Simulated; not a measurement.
SnO: ¹¹⁹Sn Mössbauer parameters

Cell: a Materials Project structure (computed, not necessarily an observed phase), its atoms then relaxed with PBE in this cell.

```xyz
4
Lattice="3.8137 0.0000 0.0000 0.0000 3.8137 0.0000 0.0000 0.0000 4.8869" Properties=species:S:1:pos:R:3 pbc="T T T"
Sn    0.0000    1.9068    1.1694
Sn    1.9068    0.0000    3.7175
O     1.9068    1.9068    0.0000
O     0.0000    0.0000    0.0000
```

Sites (sets of like atoms) are named by element and the number of their first atom in this list.

All values are calculated (DFT, PBE, plane waves and PAW, scalar-relativistic, 420 eV cutoff, Γ-centred 9×9×7 k-points, Fermi–Dirac smearing 0.01 eV), not measured.

Isomer shifts (against SnO₂) follow from the electron density at the nucleus, δ = α(ρ − ρ₀), with α = 0.099 mm s⁻¹ a₀³ and ρ₀ = 183191.44 a₀⁻³ from a line fitted to 8 measured compounds at this level of theory (rms miss 0.12 mm/s). ΔE_Q = ½eQV_zz(1 + η²/3)^½ with Q = -0.132 b for the 23.9 keV state.

Q: Where do the absorption lines lie?

A: Sn (2 atoms a cell): δ = 2.71, |ΔE_Q| = 1.46 mm/s, a doublet at 1.98 and 3.44 mm/s.

Without spin–orbit coupling (the program notes it for Sn) the gradients can shift by some per cent, and by up to a factor of two, as the program warns. With a gap of 0.2 eV on this mesh, the gradients can still move by some per cent as the k-mesh gets denser.

Time and hardware: the run behind this (4 atoms in its input) took 38 s of wall time on one thread of Arm Neoverse N1, with a peak memory of 0.43 GiB. Command: `dft run input.yaml --threads 1 --pin off --max-ram 3072MiB --backend cpu --events-out ev --progress --plain --runs-dir out`. The host was shared with other jobs. The program was a development build.
